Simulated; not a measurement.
Sc$_{2}$C:
```xyz
6
Lattice="3.5757 0.0000 0.0000 0.0000 3.5757 0.0000 0.0000 0.0000 6.4139" Properties=species:S:1:pos:R:3 pbc="T T T"
Sc     0.0000     0.0000     0.0000
Sc     1.7879     1.7879     0.0000
Sc     1.7879     0.0000     2.4071
Sc     0.0000     1.7879     4.0068
C      1.7879     0.0000     4.6855
C      0.0000     1.7879     1.7284
```

Relaxed with LDA. Special points in fractions of this cell's reciprocal vectors: Γ (0.000, 0.000, 0.000); X (0.000, 0.500, 0.000); M (0.500, 0.500, 0.000); Z (0.000, 0.000, 0.500); R (0.000, 0.500, 0.500); A (0.500, 0.500, 0.500).

**Question.** List the band energies nearest the Fermi level at these points for LDA in a plane-wave PAW code.

**Answer.** In eV from the Fermi level; about four levels below and three above (degenerate sets whole), none deeper than 8.9 eV; points with the same levels are listed once.

```
k                          below                above
-  -----------------------------  -------------------
Γ        -0.95 -0.58 -0.32 -0.32       0.27 1.70 1.70
X        -1.89 -1.89 -0.26 -0.26  1.03 1.03 1.76 1.76
M        -2.23 -2.23 -0.14 -0.14  0.54 0.54 0.84 0.84
Z  -0.77 -0.77 -0.66 -0.56 -0.38  0.55 1.22 1.39 1.39
R        -1.78 -1.78 -0.11 -0.11  1.36 1.36 2.05 2.05
A        -2.10 -2.10 -0.22 -0.22  0.45 0.45 0.58 0.58
```

Space group P4/nmm. The cell is a constructed one: a structure type filled with these elements; neither database checked (COD, Materials Project) lists it. Its standing as an ambient phase is unchecked. The LDA relaxation kept the symmetry of its start. At this level the phase is dynamically unstable (imaginary phonons). No spin polarisation was allowed.

Potentials: the earlier of the program's two PAW sets. The files were generated under PBE; for other functionals the program regenerates the frozen cores, and for LDA and PBEsol the local potential too.
